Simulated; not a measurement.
Crystals of one structure type (wurtzite) and one family of elements, relaxed and computed with plane-wave PAW PBEsol; HSE06 gaps on those cells.

```tsv
crystal	gap (eV)	HSE06 gap (eV)
GaAs	0.43	1.40
BP	0.83	?
BAs	1.02	1.76
AlAs	1.62	2.40
AlP	1.82	2.66
GaN	1.88	3.19
BN	4.96	6.52
```

Fit a straight line to E_g(HSE06) against E_g and predict the withheld value.

Least squares on the 6 shown rows: E_g(HSE06) = 1.165 × E_g + (0.711), with a scatter of 0.19. For BP this gives 1.68. The run itself gave 1.65, within the scatter.

Not the usual ambient phase: GaAs, wurtzite; BP, wurtzite; BAs, wurtzite; AlAs, wurtzite; AlP, wurtzite; BN, wurtzite. All cells were relaxed under the symmetry of their starts (and spin orders); stability against distortions was not tested throughout. Spin–orbit coupling is left out wherever it is not named.

Potentials: the later of the program's two PAW sets.
